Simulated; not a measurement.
Here is the system:

HfIr₃:
```
HfIr3
1.0
   -1.96588     1.96588     3.93719
    1.96588    -1.96588     3.93719
    1.96588     1.96588    -3.93719
Ir Hf
3 1
Direct
  0.50000   0.50000   0.00000
  0.75000   0.25000   0.50000
  0.25000   0.75000   0.50000
  0.00000   0.00000   0.00000
```

This is the PBEsol-relaxed structure.

Task: All from plane-wave PAW PBEsol, unless another level is named. Predict the density of states at the Fermi level.

Result: 0.79 states/eV per atom (mean over ±0.08 eV).

Task: What about the formation energy from the elements (no fitted shifts)?

Result: -0.60 eV/atom.

Space group I4/mmm. The cell is a constructed one: a structure type filled with these elements; neither database checked (COD, Materials Project) lists it. COD files the formula under space group No. 221. Its standing as an ambient phase is unchecked. Symmetry was held in the PBEsol relaxation; its stability against distortions is not shown here. The run is not spin-polarised. The references are the lowest solids computed at this level, not always the standard phases. Scalar-relativistic: spin–orbit coupling is off unless named, which matters more the heavier the elements.

Potentials: the earlier of the program's two PAW sets. The files were generated under PBE; for other functionals the program regenerates the frozen cores, and for LDA and PBEsol the local potential too.
